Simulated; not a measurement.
**Question.** Name crystals whose computed values (plane-wave PAW r²SCAN) fall in these windows: highest Γ mode, no LO–TO term (cm⁻¹) 58 to 76; Θ_D (K) 190 to 270.

**Answer.** 

```tsv
crystal	highest Γ mode, no LO–TO term (cm⁻¹)	Θ_D (K)
SnSb, rock salt	65	230
```
Others may fit too.

Standing as an ambient phase not checked: SnSb, rock salt. The cell was relaxed under the symmetry of its start. Spin–orbit coupling is left out wherever it is not named.

Potentials: the later of the program's two PAW sets.
